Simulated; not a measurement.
AlN (zinc blende), relaxed with PBE (plane waves, PAW): a = 4.4025 Å, b = 4.4025 Å, c = 4.4025 Å, α = 90.00°, β = 90.00°, γ = 90.00°.

```
Property                         Value
-------------------------------  -----
gap (eV)                          3.31
ΔH_f (eV/atom)                   -1.34
B₀ by P(V) fit (GPa)               193
electron conductivity mass (mₑ)   0.37
```

Problem. The same phase is relaxed and computed with LDA in the same code. What are the cell and these values now?

Solution. a = 4.3422 Å, b = 4.3422 Å, c = 4.3422 Å, α = 90.00°, β = 90.00°, γ = 90.00°.

* **gap (eV)**: 3.25
* **ΔH_f (eV/atom)**: -1.64
* **B₀ by P(V) fit (GPa)**: 210
* **electron conductivity mass (mₑ)**: 0.37

All cells were relaxed under the symmetry of their starts (and spin orders); stability against distortions was not tested throughout.

Potentials: the earlier of the program's two PAW sets. The files were generated under PBE; for other functionals the program regenerates the frozen cores, and for LDA and PBEsol the local potential too.

The program is a plane-wave DFT code.

Formation energies count from the lowest solids of the elements computed at the same level, not from gases.
